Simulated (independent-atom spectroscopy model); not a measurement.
X-ray reflectivity of GaP / Si

Simulated: specular X-ray reflectivity by Parratt recursion with Névot-Croce roughness and Henke factors; no beam divergence or background; θ is the grazing angle of incidence, not 2θ. Photon energy 17479.3 eV; layers from the top.

```
layer  density (g/cm³)  thickness (nm)  roughness of its top (nm)
  GaP             3.92            13.4                       0.84
   Si             2.33       substrate                       0.56
```

(θ (°), log₁₀ R): (0.080, -0.03), (0.110, -0.15), (0.140, -0.56), (0.170, -1.35), (0.200, -2.33), (0.230, -2.14), (0.260, -2.21), (0.290, -2.63), (0.320, -3.40), (0.350, -3.44), (0.380, -3.21), (0.410, -3.34), (0.440, -3.81), (0.470, -4.70), (0.500, -4.34), (0.530, -4.11), (0.560, -4.26), (0.590, -4.80), (0.620, -6.13), (0.650, -5.21), (0.680, -4.96), (0.710, -5.12), (0.740, -5.70), (0.770, -8.48), (0.800, -6.03), (0.830, -5.78), (0.860, -5.94), (0.890, -6.49), (0.920, -7.40), (0.950, -6.78), (0.980, -6.59), (1.010, -6.75), (1.040, -7.19), (1.070, -7.64), (1.100, -7.47), (1.130, -7.38), (1.160, -7.53), (1.190, -7.85), (1.220, -8.13), (1.250, -8.14), (1.280, -8.15), (1.310, -8.30), (1.340, -8.54), (1.370, -8.74), (1.400, -8.84), (1.430, -8.92)

The reflectivity stays below one half from 0.14° on. Away from its ends the grid shows 7 minima deeper than 0.02 in log₁₀ R, and log₁₀ R is -8.9 at 1.43°.
